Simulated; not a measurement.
W2CS2:
```xyz
5
Lattice="3.0663 0.0000 0.0000 -1.5332 2.6555 0.0000 0.0000 0.0000 38.0000" Properties=species:S:1:pos:R:3 pbc="T T F"
S      0.0000     0.0000    16.0371
W      1.5332     0.8852    17.6635
C      0.0000     0.0000    19.0000
W      0.0000     1.7704    20.3365
S      0.0000     0.0000    21.9629
```
The layer is periodic in x and y and isolated along z.

Relaxed with PBE.

All from DFT-PBE with PAW potentials, unless another level is named. Give the dynamical stability at Γ.

no clearly imaginary mode.

Give the highest zone-centre frequency.

636 cm^-1.

Space group P-3m1 (M2XT2 MXene (hcp sites)-type). The layer was typed in or built on a layer type; whether it exists free-standing was not checked. The cell was relaxed with PBE under the symmetry of its start. The run is not spin-polarised. As this level gives no gap, phonon frequencies hold no LO–TO term and depend on the k-mesh and smearing (Fermi–Dirac, 0.1 eV here). Scalar-relativistic: spin–orbit coupling is off unless named, which matters more the heavier the elements.

Potentials: the later of the program's two PAW sets.
